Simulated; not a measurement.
BAs:
```
BAs
1.0
    3.42902     0.00000     0.00000
   -1.71451     2.96962     0.00000
    0.00000     0.00000     7.40253
B As
3 3
Cartesian
 -0.85725   1.48481   2.46751
  0.85725   1.48481   4.93502
  1.71451   0.00000   0.00000
 -0.85725   1.48481   6.16878
  0.85725   1.48481   1.23376
  1.71451   0.00000   3.70127
```

Relaxed with PBEsol. Special points in fractions of this cell's reciprocal vectors: Γ (0.000, 0.000, 0.000); M (0.500, 0.000, 0.000); K (0.333, 0.333, 0.000); A (0.000, 0.000, 0.500); L (0.500, 0.000, 0.500); H (0.333, 0.333, 0.500).

Q: List the band energies nearest the valence-band maximum at these points for plane-wave PAW PBEsol.

A: In eV from the valence-band maximum; about four levels below and three above (degenerate sets whole), none deeper than 8.9 eV; points with the same levels are listed once.

```json
[
 {"k": "Γ", "below": "-1.26 -1.26 -0.95 0.00", "above": "2.13 2.13 2.60"},
 {"k": "M", "below": "-4.16 -3.18 -2.82 -2.54", "above": "0.31 0.63 0.84"},
 {"k": "K", "below": "-5.70 -5.70 -3.50 -2.59 -2.59", "above": "0.67 2.30 2.30"},
 {"k": "A", "below": "-1.19 -1.17 -1.17 -0.74", "above": "1.91 2.47 2.62"},
 {"k": "L", "below": "-3.88 -3.63 -3.38 -3.01", "above": "1.74 2.17 2.52"},
 {"k": "H", "below": "-5.78 -5.78 -3.26 -2.78", "above": "2.71 3.67 3.67"}
]
```

Space group P6_422. The start of the workflow was typed in or built on a structure type; neither database checked (COD, Materials Project) lists it. It is not the phase usual at ambient conditions (space group No. 216). The cell was relaxed with PBEsol under the symmetry of its start; of distortions, only those at the zone centre were tested. Its formation energy is positive at this level, so the cell may be metastable or incomplete. Scalar-relativistic: spin–orbit coupling is off unless named, which matters more the heavier the elements.

Potentials: the earlier of the program's two PAW sets. The files were generated under PBE; for other functionals the program regenerates the frozen cores, and for LDA and PBEsol the local potential too.
